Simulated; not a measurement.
Crystals of one structure type (rock salt) and one family of elements, relaxed and computed with DFT-r²SCAN with PAW potentials.

```tsv
crystal	K_Hill (GPa)	G_Hill (GPa)
BaTe	30.6	18.0
BaS	44.5	?
CaSe	52.0	36.1
SrO	93.6	59.9
BeS	111	84.2
CaO	117	82.0
MgO	167	135
```

Task: Fit a straight line to ln G against ln K and predict the withheld value.

Result: Least squares on the 6 shown rows: ln G = 1.15 × ln K + (-1.027), with a scatter of 6 %. For BaS this gives 28.2. The run itself gave 25.9, so the line overshoots by more than the scatter.

Typed or built starts, not in the databases checked: BeS, rock salt (a hypothetical form here; BeS is zinc blende at ambient pressure). All cells were relaxed under the symmetry of their starts (and spin orders); stability against distortions was not tested throughout. Scalar-relativistic: spin–orbit coupling is off unless named, which matters more the heavier the elements.

Potentials: the later of the program's two PAW sets.
